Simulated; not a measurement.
Polymorphs of BP, each relaxed with the unnamed program at the LDA level (PAW):

A: P6_3/mmc
a = b = 3.180 Å, c = 7.871 Å, α = β = 90.00°, γ = 120.00°

| atom | site | symmetry | x | y | z |
|---|---|---|---|---|---|
| B | 2c | -6m2 | 0.3333 | 0.6667 | 0.2500 |
| P | 2d | -6m2 | 0.6667 | 0.3333 | 0.2500 |

B: P6_222
a = b = 3.2406 Å, c = 6.9008 Å, α = β = 90.00°, γ = 120.00°

```csv
atom,site,symmetry,x,y,z
B,3d,222,0.5000,0.0000,0.5000
P,3c,222,0.5000,0.0000,0.0000
```

C: Pnma
a = 6.211 Å, b = 3.193 Å, c = 5.326 Å, α = β = γ = 90.00°

```tsv
atom	site	symmetry	x	y	z
B	4c	.m.	0.1620	0.2500	0.3984
P	4c	.m.	0.3386	0.2500	0.1069
```

Order them by energy per atom at 0 K (lowest first) at the level LDA.

C (+0 meV/atom), B (+165 meV/atom), A (+198 meV/atom)

Give each one's gap.

A 0.55 eV; B no gap; C 0.61 eV.

Typed or built starts, not in the databases checked: A; B; C. Not the usual ambient phase: A; B; C. Weakly bound layers computed without a dispersion correction, so the cell and soft constants are ill determined: A. All cells were relaxed under the symmetry of their starts (and spin orders); stability against distortions was not tested throughout.

Energies hold the estimated change up to a 700 eV cutoff; steps of a few meV lie near the error of the meshes.

Potentials: the earlier of the program's two PAW sets. The files were generated under PBE; for other functionals the program regenerates the frozen cores, and for LDA and PBEsol the local potential too.
